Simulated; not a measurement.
The relaxed structure here is a generated cell of TiB2: the first start was made by placing the elements on the sites of a structure type, and the end was not matched to a known phase here, so it may be hypothetical. Known forms of TiB2 include space group No. 191.

A relaxed structure of TiB2. Space group Immm (No. 71). All values below come from r2SCAN (plane waves to 500 eV, PAW, scalar-relativistic).

```xyz
3
Lattice="-1.6984 2.1224 2.3458 1.6984 -2.1224 2.3458 1.6984 2.1224 -2.3458" Properties=species:S:1:pos:R:3 pbc="T T T"
Ti     0.0000     0.0000     0.0000
B      1.6984     0.0000     1.5520
B      0.0000     2.1224     0.7938
```

For TiB2, the volume per atom is 11.27 Å³, the band gap comes out as no gap (metallic) and the density of states at the Fermi level is about 0.39 states/eV/atom (0.05 eV Fermi–Dirac broadening, 17×17×17 k-mesh). The shortest distances is B–B 1.59 Å; B–Ti 2.27 Å; Ti–Ti 3.40 Å and the k-mesh is 17×17×17.

Band energies at high-symmetry points (eV from the Fermi level; labels of this space group; no spin-orbit coupling), from −5 eV up to 2.0 eV:

```tsv
point	energies
Γ	-3.73 -2.74 -1.31 0.50 1.31 1.50
X	-3.61 -3.45 -0.90 0.88 1.60
F2	-3.87 -3.10 -1.49 1.01 1.54
Σ0	-3.87 -3.10 -1.49 1.01 1.54
Y0	-3.94 -3.21 -0.92 0.83 1.68
U0	-3.94 -3.21 -0.92 0.83 1.68
R	-2.67 -1.90 -0.52 0.19 0.84
W	-4.89 -4.23 -3.48 -1.81 -0.17
```

No spin polarisation in the result.

The run could not lower the symmetry of its start; a shaken copy of this end point relaxes with r2SCAN to I4₁/amd (No. 141), 1.39 eV/atom lower.
